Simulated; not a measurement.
GaNi₃:
```
GaNi3
1.0
    3.54026     0.00000     0.00000
    0.00000     3.54026     0.00000
    0.00000     0.00000     3.54026
Ga Ni
1 3
Direct
  0.00000   0.00000   0.00000
  0.50000   0.00000   0.50000
  0.00000   0.50000   0.50000
  0.50000   0.50000   0.00000
```
The run started spin-polarised and ended ferromagnetic.

Relaxed with r²SCAN. Special points in fractions of this cell's reciprocal vectors: Γ (0.000, 0.000, 0.000); X (0.000, 0.500, 0.000); M (0.500, 0.500, 0.000); R (0.500, 0.500, 0.500).

### Question
List the band energies nearest the Fermi level at these points for DFT-r²SCAN with PAW potentials.

### Answer
In eV from the Fermi level; about four levels below and three above (degenerate sets whole), none deeper than 8.9 eV; … stands for higher levels left out; points with the same levels are listed once.

```csv
k,below,above
Γ ↑,-0.54 -0.44 -0.44 -0.44,0.50 0.50 0.50
X ↑,-1.48 -1.34 -0.80 -0.44,5.31 5.31 6.53 6.53
M ↑,-1.37 -1.22 -1.09 -0.73,0.55 0.55 8.02
R ↑,-0.58 -0.58 -0.58 -0.45,2.20 …
Γ ↓,-1.15 -1.15 -1.15 -0.63 -0.63,0.00 0.34 0.34 0.34
X ↓,-0.96 -0.91 -0.91 -0.51,0.54 5.43 5.43
M ↓,-1.00 -0.90 -0.46 -0.45,1.17 1.17 8.07
R ↓,-1.34 -1.34 -1.34 -0.92 -0.92 -0.60,0.23 0.23 0.23
```

Space group Pm-3m (Cu3Au type). The first step of the workflow began from a Materials Project structure, measured or hypothetical; the Crystallography Open Database copy checked does not list it. With Ga and Ni taken as one species the cell has the higher symmetry Fm-3m, so it may be an ordered model of a mixed-site phase. Whether it is the stable phase at ambient conditions was not checked. The r²SCAN relaxation kept the symmetry of its start; its stability against distortions is not shown here. The final state is ferromagnetic, the only order run, not a proven ground state. Other orbital occupations within this spin state were not tried. For itinerant 3d metals, meta-GGAs of the SCAN family and hybrids are commonly reported to give too large moments. Point labels follow the cell and symmetry of the run, Pm-3m. Scalar-relativistic: spin–orbit coupling is off unless named, which matters more the heavier the elements.

Potentials: the earlier of the program's two PAW sets. The files were generated under PBE; for other functionals the program regenerates the frozen cores, and for LDA and PBEsol the local potential too.
